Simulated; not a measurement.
## How much do the gradients of La₃Ge₅ depend on the method?

Cell: a Materials Project structure (computed, not necessarily an observed phase), taken as it stands.

```cif
data_La3Ge5
_symmetry_space_group_name_H-M 'Fdd2'
_symmetry_Int_Tables_number 43
_cell_length_a 6.1052
_cell_length_b 18.2502
_cell_length_c 14.3792
_cell_angle_alpha 90.000
_cell_angle_beta 90.000
_cell_angle_gamma 90.000
loop_
_atom_site_label
_atom_site_type_symbol
_atom_site_symmetry_multiplicity
_atom_site_Wyckoff_symbol
_atom_site_fract_x
_atom_site_fract_y
_atom_site_fract_z
La1 La 16 b 0.2537 0.4179 0.3074
La5 La 8 a 0.5000 0.5000 0.5522
Ge7 Ge 16 b 0.5198 0.3382 0.6377
Ge11 Ge 16 b 0.5232 0.6747 0.4654
Ge15 Ge 8 a 0.5000 0.5000 0.9850
```

One atom of each set is listed; the run and its k-mesh use a cell of 16 atoms with edges of 11.62, 7.81, 9.62 Å.

First run. All values are calculated (DFT, PBE, plane waves and PAW, scalar-relativistic, 420 eV cutoff, Γ-centred 6×6×6 k-points, Fermi–Dirac smearing 0.05 eV), not measured.

```
site  V_zz (10²¹ V/m²)     η
 La1             -2.25  0.69
 La5              2.70  0.55
 Ge7             -9.23  0.37
Ge11            -13.35  0.31
Ge15            -10.45  0.42
```

Second run. The same atoms and settings, except that the functional is r2SCAN and the cutoff is 500 eV.

Question: What does the second run give?

Answer: 

| site | V_zz | η | change of V_zz |
| --- | --- | --- | --- |
| La1 | -2.41 | 0.64 | -0.16 |
| La5 | 2.62 | 0.68 | -0.08 |
| Ge7 | -10.72 | 0.36 | -1.49 |
| Ge11 | -15.02 | 0.27 | -1.67 |
| Ge15 | -11.91 | 0.50 | -1.46 |

The largest change of V_zz is on Ge11, from -13.35 to -15.02. In per cent, |V_zz| changes by -3 to +7 on La, +12 to +16 on Ge (all sites that start above 2).

The run finds no gap above 0.1 eV (a metal, or nearly one), so the gradients can move by 10 % or more with the k-mesh. Without spin–orbit coupling (the program notes it for La) the gradients can shift by some per cent, and by up to a factor of two, as the program warns.

Time and hardware: of two timed runs behind this (inputs of 16 atoms), the shorter took 10 min of wall time and the longer 19 min, on one thread of Arm Neoverse V1. Launch command: `dft run input.yaml --threads 1 --pin off --max-ram 3072MiB --backend cpu --events-out ev --progress --plain --runs-dir out`. The hosts were shared, so the times are rough. The program was a development build.
